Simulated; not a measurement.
A decomposition energy, worked out: ScGa5

Theory: DFT PBE, scalar-relativistic, plane waves, PAW. All cells share a 420 eV cutoff and Γ-centred k meshes spaced about 0.3 Å⁻¹ or finer (0.25 for metals, 2π included). No spin polarisation.

The zero of energy is the elements' standard structures at the same level; no fitted shifts are applied.

These are static total energies at zero pressure.

A trial structure of ScGa5 (reached from: a cell proposed by chemical analogy; relaxed: space group P4/mmm (No. 123), a = 4.069 Å, c = 6.781 Å) has a formation energy of -0.274 eV/atom. At its composition the lowest mixture among the elements and 7 reference phases computed alike (others may be missing) consists of these:

```tsv
phase	source	ΔE_f (eV/atom)
Ga (solid)	element	-0.001
ScGa3 (Pm-3m)	COD	-0.498
```

The lowest database cell of Ga (-0.001) lies slightly below the reference, hence the non-zero entry.

Problem. Write the balanced decomposition and find its energy per atom, per formula unit and per mole of formula units.

Solution. Balancing Sc and Ga gives ScGa5 → 2 Ga + ScGa3. The left side holds 6 atoms, and the products take 2/6 (Ga) and 4/6 (ScGa3) of them. The mixture therefore lies at 2/6 × (-0.001) + 4/6 × (-0.498) = -0.332 eV/atom. The reaction energy is -0.332 − (-0.274) = -0.058 eV/atom. Times 6 atoms that is -0.348 eV per ScGa5, and times 96.485 it is -34 kJ per mole of ScGa5. Decomposition is downhill, so the trial structure is unstable against this mixture.
